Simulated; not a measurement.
Input and command of a plane-wave DFT calculation:

```yaml
crystal:
  lattice:
    - [1.8034052961, -4.7583092441, 0.0]
    - [1.8034052961, 4.7583092441, 0.0]
    - [0.0, 0.0, 3.5824402503]
  atoms:
    - { symbol: Zn, position: [0.854, 0.146, 0.75] }
    - { symbol: Zn, position: [0.146, 0.854, 0.25] }
    - { symbol: P, position: [0.55, 0.45, 0.75] }
    - { symbol: P, position: [0.45, 0.55, 0.25] }
basis:
  ecutwfc: 420
kpoints:
  mp_grid: { grid: [6, 6, 6] }
hamiltonian:
  xc: pbe
scf:
  occupations: { method: gaussian, width: 0.1 }
  lower_state_search: "off"
output:
  forces: true
  stress: true
  eigenvalues: true
relax:
  adjacent_minimum: "off"
  f_tol: 0.04
  max_steps: 70
  cell: { stress_tol: 0.4 }
```

```bash
dft run input.yaml --threads 1 --pin off --max-ram 2560MiB --backend cpu --events-out ev --progress --plain --runs-dir out
```

Processor: AMD EPYC 7R43 64-Core Processor (Zen 3), 1 thread, on a host shared with other jobs.

Question: How long does it run, and how much memory does it take?

Answer: About 3.1 min on 1 thread of AMD EPYC 7R43 64-Core Processor (Zen 3), on a shared host, peak memory 0.43 GiB. It solves 21 bands at 52 k points (the mesh reduced by the symmetry that the task leaves, which can be less than the crystal's) with about 1523 plane waves (on the last cell), in 192 SCF iterations over 29 ionic steps.
